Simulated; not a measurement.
# Relaxation of As3P

Level of theory: DFT PBEsol+D3(BJ), scalar-relativistic, plane waves, PAW. Settings: 420 eV cutoff, 8×8×8 k-mesh, Gaussian smearing of 0.10 eV, no spin polarisation.

What was changed: 6 of 8 P sites taken by As, cell and atoms relaxed.

Command:

```bash
dft run input.yaml --threads 1 --pin off --max-ram 2560MiB --backend cpu --events-out ev --progress --plain --runs-dir out
```

Input:

```yaml
crystal:
  lattice:
    - [0.0, 5.1783074236, 0.0]
    - [5.1783074236, 0.0, 0.0]
    - [0.0, 0.0, -5.1783936867]
  atoms:
    - { symbol: As, position: [0.0, 0.0, 0.5] }
    - { symbol: As, position: [0.0, 0.0, 0.0] }
    - { symbol: As, position: [0.5, 0.0, 0.5] }
    - { symbol: As, position: [0.5, 0.0, 0.0] }
    - { symbol: P, position: [0.0, 0.5, 0.5] }
    - { symbol: P, position: [0.0, 0.5, 0.0] }
    - { symbol: As, position: [0.5, 0.5, 0.5] }
    - { symbol: As, position: [0.5, 0.5, 0.0] }
basis:
  ecutwfc: 420
kpoints:
  mp_grid: { grid: [8, 8, 8] }
hamiltonian:
  xc: pbesol
  dispersion: d3bj
scf:
  occupations: { method: gaussian, width: 0.1 }
output:
  forces: true
  stress: true
  eigenvalues: true
relax:
  adjacent_minimum: "off"
  f_tol: 0.015
  max_steps: 60
  cell: { stress_tol: 0.15 }
```

F is the free energy. Steps run on the plane waves of an earlier cell, but the last one, and at times one on the way, on a freshly chosen basis, so a repeated geometry can differ a little in energy.

Steps:

```csv
step,F − F(1) (eV),largest force component (eV/Å),V (Å³/atom),P (GPa)
1,0.0000,0.000,17.357,1.42
2,-0.0081,0.000,17.632,-0.18
3,-0.0083,0.000,17.601,0.00
4,-0.0088,0.000,17.601,0.00
```

Relaxed structure:

```yaml
crystal:
  lattice:
    - [0.00000, 5.19993, 0.00000]
    - [5.19993, 0.00000, 0.00000]
    - [0.00000, 0.00000, -5.20754]
  atoms:
    - { symbol: As, position: [0.00000, 0.00000, 0.50000] }
    - { symbol: As, position: [0.00000, 0.00000, 0.00000] }
    - { symbol: As, position: [0.50000, 0.00000, 0.50000] }
    - { symbol: As, position: [0.50000, 0.00000, 0.00000] }
    - { symbol: P, position: [0.00000, 0.50000, 0.50000] }
    - { symbol: P, position: [0.00000, 0.50000, 0.00000] }
    - { symbol: As, position: [0.50000, 0.50000, 0.50000] }
    - { symbol: As, position: [0.50000, 0.50000, 0.00000] }
```

Symmetry: P4/mmm, No. 123, tetragonal system. Conventional cell: a = 5.200 Å, b = 5.200 Å, c = 2.604 Å, α = 90.00°, β = 90.00°, γ = 90.00°. Around As (site symmetry mmm) lie 2 P at 2.60 Å and 4 As at 2.60 Å. As (site symmetry 4/mmm) has 6 As at 2.60 Å as nearest neighbours. P (site symmetry 4/mmm) is surrounded by 4 As at 2.60 Å and 2 P at 2.60 Å.

The run converged. Time: 120 s on 1 thread of Arm Neoverse V2, on a shared host, peak memory 0.69 GiB.